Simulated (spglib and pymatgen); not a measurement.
## FeSi: a form to analyse

FeSi is taken in the cubic space group P2₁3 (No. 198), Pearson symbol cP8. Conventional cell: a = b = c = 4.402 Å, α = β = γ = 90.00°. Fe on 4a sees 4 Si at 2.254–2.291 Å and 3 Si at 2.469 Å and 6 Fe at 2.700 Å. Si on 4a is surrounded by 4 Fe at 2.254–2.291 Å and 3 Fe at 2.469 Å. (Neighbours: up to the widest gap in distance over summed covalent radii, below 1.35, at either atom.)

### Question
List the strongest reflections for Cu Kα radiation (λ = 1.54184 Å).

### Answer
Simulated powder pattern, Cu Kα, λ = 1.54184 Å (kinematic, ideal powder, no thermal factors, no anomalous dispersion; the 30 strongest lines at most, above 1 %, up to 2θ = 90°):

```csv
2θ (°),d (Å),I/Imax (%),hkl
28.68,3.113,20,(110)
35.31,2.542,15,(111)
41.00,2.201,6.1,(200)
46.11,1.969,100,(210)+(201)
50.80,1.797,50,(211)
63.39,1.467,3.6,(221)
67.25,1.392,2.9,(310)+(301)
71.02,1.327,11,(311)
74.69,1.271,3.2,(222)
78.31,1.221,6.2,(302)+(320)
81.88,1.177,27,(312)+(321)
88.93,1.101,7.7,(400)
```

Coordinates from mp-871 of the Materials Project (computed, not measured). Analysis: spglib and pymatgen, 0.01 Å.
